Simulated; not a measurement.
Consider the following.

MoS$_{2}$ (3R-MoS2 type, space group R3m)

```xyz
3
Lattice="1.5578 0.8994 5.7855 -1.5578 0.8994 5.7855 0.0000 -1.7988 5.7855" Properties=species:S:1:pos:R:3 pbc="T T T"
Mo     0.0000     0.0000     0.0007
S      0.0000     0.0000    13.1296
S      0.0000     0.0000    10.0110
```

Scan: atom 3 (S, nearest neighbour Mo at 2.381 Å; its periodic images, 3.1 Å or more away, move with it) is displaced along Cartesian [110], direction (0.707, 0.707, 0.000) in Cartesian axes, by s. The other atoms stay.

All values below come from PBEsol-D3(BJ) (plane waves to 420 eV, PAW, scalar-relativistic). k mesh 10×10×10 (Γ-centred), Fermi-Dirac smearing 0.05 eV. The energy includes the smearing's −TS. MoS2 is run without spin polarisation. MoS2 was relaxed with its symmetry unable to fall. This is one of several known forms of MoS2; the measured ambient cells at hand have space group No. 194. The zero of ΔE is the undisplaced structure.

The scan covers s from -0.480 to 0.480 Å in 11 points.

Question: Is this a single well or a double well?

Answer: A single well with its minimum at or next to zero displacement.

Question: Is the energy the same for displacements of ±0.480 Å, and if not, which side lies higher?

Answer: Not even: the negative side lies higher at ±0.480 Å. With its periodic images moving along, the atom's site symmetry in this cell is 3m.

Question: What is the energy change at s = 0.480 Å?

Answer: 994 meV/cell.

Question: What is the force constant k = d²E/ds² of this move at s = 0?

Answer: 10.5 eV/Å².

(A displaced cell: forces are minus the slopes of the energy, force constants its curvatures, and phonons follow from these.)
